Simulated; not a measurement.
Ge in space group Fd-3m (No. 227; Ge on 8b, Ge on 32e, Ge on 96g) at seven volumes, the unnamed program at the r²SCAN level (PAW), atoms relaxed at each in a fixed cubic cell. One row is withheld.

| V (Å³/atom) | P (GPa) |
|---|---|
| 23.706 | 7.35 |
| 24.487 | 4.47 |
| 25.269 | 2.04 |
| 26.050 | 0.00 |
| 26.832 | ? |
| 27.614 | -3.16 |
| 28.395 | -4.36 |

Task: Fit the shown pressures and predict the withheld one.

Result: Third-order Birch–Murnaghan: P = (3/2)B₀(x^(7/2) − x^(5/2))[1 + (3/4)(B′ − 4)(x − 1)] with x = (V₀/V)^(2/3). Least squares on the six rows gives V₀ = 26.051 Å³/atom, B₀ = 62.19 GPa, B′ = 4.78. At V = 26.832, x = 0.9805 and P = -1.71 GPa. The run itself gave -1.72 GPa.

The workflow started from a Materials Project entry (that database holds measured and hypothetical structures alike). Its sites differ from those of the usual phase in this space group: this is the empty type-II clathrate framework, not diamond-type germanium. The r²SCAN relaxation kept the symmetry of its start; whether a distortion lowers the energy is not shown.

Potentials: the earlier of the program's two PAW sets. The files were generated under PBE; for other functionals the program regenerates the frozen cores, and for LDA and PBEsol the local potential too.
